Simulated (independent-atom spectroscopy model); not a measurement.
Angle-resolved photoemission from 0.74 nm AlAs on SrTiO₃

Model calculation of the angle-resolved photoelectron peak ratio of a uniform film on a substrate, with effective attenuation lengths from TPP-2M inelastic mean free paths (nominal band gaps) corrected for elastic scattering by the single-scattering albedo, Dirac-Hartree-Slater cross sections, magic-angle geometry in the dipole approximation. Angles are from the surface normal. Film AlAs (3.58 g/cm³) on SrTiO₃ (5.12 g/cm³), photon energy 1486.7 eV, peaks As 3p3/2 (film) and O 1s (substrate).

Attenuation lengths: 2.61 nm for the film peak in the film, 1.95 nm for the substrate peak in the film and 1.58 nm in the substrate.

The ratio is R = R∞·[1 − exp(−d/(L_f cos θ))]/exp(−d/(L_s cos θ)), with L_f and L_s the first two lengths and R∞ = 0.6365 the ratio of the bulk signals, which holds the third.

| emission angle (°) | film/substrate ratio |
| --- | --- |
| 0 | 0.230 |
| 10 | 0.234 |
| 20 | 0.248 |
| 30 | 0.276 |
| 40 | 0.323 |
| 45 | 0.360 |
| 50 | 0.410 |
| 55 | 0.482 |
